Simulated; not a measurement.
B2Ru in space group P6/mmm (No. 191; Ru on 1a, B on 2d) at seven volumes, the unnamed program at the PBEsol level (PAW), shape and atoms relaxed at each. One row is withheld.

```tsv
V (Å³/atom)	P (GPa)
7.670	35.39
7.923	21.72
8.176	10.01
8.429	0.00
8.681	-8.56
8.934	?
9.187	-22.09
```

### Question
Fit the shown pressures and predict the withheld one.

### Answer
Third-order Birch–Murnaghan: P = (3/2)B₀(x^(7/2) − x^(5/2))[1 + (3/4)(B′ − 4)(x − 1)] with x = (V₀/V)^(2/3). Least squares on the six rows gives V₀ = 8.429 Å³/atom, B₀ = 307.6 GPa, B′ = 4.21. At V = 8.934, x = 0.9620 and P = -15.84 GPa. The run itself gave -15.86 GPa.

The cell is a constructed one: a structure type filled with these elements; neither database checked (COD, Materials Project) lists it. COD files the formula under space group No. 59. Its standing as an ambient phase is unchecked. The cell was relaxed with PBEsol under the symmetry of its start; its stability against distortions is not shown here. The run is not spin-polarised.

Potentials: the earlier of the program's two PAW sets. The files were generated under PBE; for other functionals the program regenerates the frozen cores, and for LDA and PBEsol the local potential too.
